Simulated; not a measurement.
The relaxed structure here is a generated cell of AlCu: the first start was made by placing the elements on the sites of a structure type, and the end was not matched to a known phase here, so it may be hypothetical.

One stationary structure of AlCu. These are PBEsol (plane waves to 420 eV, PAW, scalar-relativistic) values and carry that method's errors.

```
CELL_PARAMETERS angstrom
      5.15192     0.00000     0.00000
      0.00000     4.59538     0.00000
      0.00000     0.00000     4.43649
ATOMIC_POSITIONS crystal
  Cu 0.13556 0.43210 0.75000
  Cu 0.13556 0.06790 0.25000
  Cu 0.86444 0.56790 0.25000
  Cu 0.86444 0.93210 0.75000
  Al 0.65016 0.44046 0.75000
  Al 0.65016 0.05954 0.25000
  Al 0.34984 0.55954 0.25000
  Al 0.34984 0.94046 0.75000
```

Q: Determine the symmetry and give the standard cell with its independent sites.

A: Space group Pbcm (No. 57); a = 5.152 Å, b = 4.595 Å, c = 4.436 Å, α = 90.00°, β = 90.00°, γ = 90.00°

```json
[
 {"atom": "Cu", "site": "4d", "symmetry": "..m", "x": "0.1356", "y": "0.0679", "z": "0.2500"},
 {"atom": "Al", "site": "4d", "symmetry": "..m", "x": "0.6502", "y": "0.0595", "z": "0.2500"}
]
```

Q: Give the shortest distances between elements (the closest pairs, up to four, under 3.6 Å).

A: Al–Cu 2.50 Å; Cu–Cu 2.69 Å; Al–Al 2.76 Å.

The volume per atom is 13.13 Å³, the band gap is zero (metallic) and the density of states at the Fermi level is about 0.25 states/eV/atom (0.05 eV Fermi–Dirac broadening, 9×10×11 k-mesh).

No spin polarisation in the result.

The run could not lose the symmetry of its start: the end is stationary, and may be a saddle point rather than a minimum.

It was reached from a disturbed copy of a P4/nmm (No. 129) cell (AFLOW prototype AB_tP4_129_c_c (B11, as in TiCu)), against which it lies -0.02 eV/atom.
